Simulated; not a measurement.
Is this AlGaN2 stable against decomposition?

All numbers below come from DFT PBE, scalar-relativistic, plane waves, PAW. Settings: cutoff 420 eV, Γ-centred meshes spaced at most about 0.3 Å⁻¹, and about 0.25 Å⁻¹ or finer for metals (2π included), Gaussian smearing. No spin polarisation.

Formation energies are uncorrected and refer to the elements' standard structures at the same level (N₂ as a molecule).

All energies are static (0 K, no zero-point motion).

The competitors are the elements and 8 reference phases of this chemical system (from databases or known types: Al2GaN3, Al3Ga, Al3GaN4, AlGa3, AlGa3N4, AlGaN2, AlN, GaN), relaxed at the same level; other known phases may be missing.

The candidate was reached from: random cell.

```cif
data_structure
_symmetry_space_group_name_H-M 'Pmmm'
_symmetry_Int_Tables_number 47
_cell_length_a 2.7505
_cell_length_b 5.2620
_cell_length_c 5.2786
_cell_angle_alpha 90.000
_cell_angle_beta 90.000
_cell_angle_gamma 90.000
_cell_volume 76.40
loop_
_atom_site_label
_atom_site_type_symbol
_atom_site_symmetry_multiplicity
_atom_site_Wyckoff_symbol
_atom_site_fract_x
_atom_site_fract_y
_atom_site_fract_z
_atom_site_occupancy
Al1 Al 1 e 0.00000 0.50000 0.00000 1
Ga1 Ga 1 g 0.00000 0.50000 0.50000 1
N1 N 2 m 0.00000 0.10929 0.00000 1
```

The lowest competing mixture at this composition:

```
phase       space group             source  share of atoms  ΔE_f (eV/atom)
  AlN  P6_3mc (No. 186)                COD          0.5000          -1.368
  GaN  P6_3mc (No. 186)  Materials Project          0.5000          -0.443
```

**Question.** What are the hull's energy here, the candidate's formation energy and its margin?

**Answer.** The hull lies at -0.906 eV/atom, the weighted sum of the last column. The candidate has 0.414 eV/atom, which is 1.32 eV/atom above it. The candidate matches no cell in the subsets of the Crystallography Open Database and the Materials Project at hand. The margin is far too high for a likely synthesis. It holds N–N pairs (shortest 1.15 Å).
